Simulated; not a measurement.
In DFT-PBE with PAW potentials, LaBi in the rock salt structure (Fm-3m) relaxes to a = 6.661 Å. Bi has 6 nearest neighbours from 3.33 Å (octahedral). Against the elements it lies at -103 kJ/mol-atom, with no fitted shifts.

Electronic character: metallic (no gap). Gap from PBE with spin–orbit coupling: none (metallic).

An equation-of-state fit gives a bulk modulus of 472 kbar. The relaxed-ion elastic constants in GPa are C11 = 115, C12 = 13.6, C44 = 15.9. The elastic constants imply a Debye temperature near 181 K. The phonon dispersion is stable (no imaginary branch). The highest mode at Γ lies at 103 cm⁻¹. Bader charges are La +1.44, Bi -1.44 e.

The first step of the workflow began from a Materials Project structure, measured or hypothetical; the Crystallography Open Database files this formula in space group No. 225, but the cells were not matched. Whether it is the stable phase at ambient conditions was not checked. Symmetry was held in the PBE relaxation. As this level gives no gap, shear constants depend on the k-mesh and smearing (Fermi–Dirac, 0.1 eV here). As this level gives no gap, phonon frequencies hold no LO–TO term and depend on the k-mesh and smearing (Fermi–Dirac, 0.1 eV here). The references are the lowest solids computed at this level, not always the standard phases. Spin–orbit coupling is left out wherever it is not named.

Potentials: the later of the program's two PAW sets.
